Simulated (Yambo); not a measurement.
Yambo run on a free-standing WSe2 monolayer (symmetry P-6m2, slab cell 16.3 Å high). The wavefunctions are PBE (stringent potentials; Quantum ESPRESSO, PseudoDojo norm-conserving, 104 Ry, without SOC) ones on a 6×6×1 mesh (31 occupied bands); a = 3.2866 Å, b = 3.2866 Å, c = 16.3000 Å, α = 90.00°, β = 90.00°, γ = 120.00°.

Yambo input:

```
rim_cut
HF_and_locXC
RandQpts= 1000000
RandGvec= 2 Ry
CUTGeo= "slab z"
EXXRLvcs= 104 Ry
VXCRLvcs= 416 Ry
% QPkrange
 1 | 1 | 31 | 32 |
 4 | 4 | 31 | 32 |
 5 | 5 | 31 | 32 |
 7 | 7 | 31 | 32 |
%
```

k points by index: 1 = Γ, 4 = M, 5 = (0.167, 0.167), 7 = K.

Table of the .hf output:

```
#    K-point    Band    Eo [eV]    Ehf [eV]    Vxc [eV]    Vnlxc [eV]
#
    1    31    -0.426965    -1.266412    -14.60381    -15.44325
    1    32    2.984671    7.411720    -15.98011    -11.55306
    4    31    -0.874634    -2.927305    -14.98835    -17.04102
    4    32    2.473029    7.687342    -17.37128    -12.15697
    5    31    -0.798794    -1.903529    -15.54596    -16.65070
    5    32    1.649945    5.631129    -14.53034    -10.54916
    7    31    0.000000    -0.363276    -15.23301    -15.59628
    7    32    1.669289    5.987297    -16.28299    -11.96498
```
Exchange alone, without screening.

Geometry relaxed with PBE+D3(BJ).
